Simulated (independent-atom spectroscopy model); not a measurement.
## X-ray reflectivity of ZnO / Al₂O₃

Simulated: specular X-ray reflectivity by Parratt recursion with Névot-Croce roughness and Henke factors; no beam divergence or background; θ is the grazing angle of incidence, not 2θ. Photon energy 17479.3 eV; layers from the top.

| layer | density (g/cm³) | thickness (nm) | roughness of its top (nm) |
| --- | --- | --- | --- |
| ZnO | 5.44 | 1.65 | 0.19 |
| Al₂O₃ | 3.95 | substrate | 0.35 |

```csv
θ (°),log₁₀ R
0.1,-0.02
0.15,-0.89
0.2,-1.61
0.25,-2.03
0.3,-2.34
0.35,-2.58
0.4,-2.79
0.45,-2.97
0.5,-3.14
0.55,-3.30
0.6,-3.46
0.65,-3.61
0.7,-3.76
0.75,-3.91
0.8,-4.06
0.85,-4.21
0.9,-4.35
0.95,-4.50
1,-4.64
1.05,-4.78
1.1,-4.91
1.15,-5.02
1.2,-5.13
1.25,-5.22
1.3,-5.30
1.35,-5.37
1.4,-5.43
1.45,-5.49
1.5,-5.55
1.55,-5.60
1.6,-5.66
1.65,-5.73
1.7,-5.79
1.75,-5.86
1.8,-5.94
1.85,-6.01
1.9,-6.09
1.95,-6.17
2,-6.25
2.05,-6.33
```

The reflectivity stays below one half from 0.15° on. Away from its ends the grid shows no minima deeper than 0.02 in log₁₀ R, and log₁₀ R is -6.3 at 2.05°.
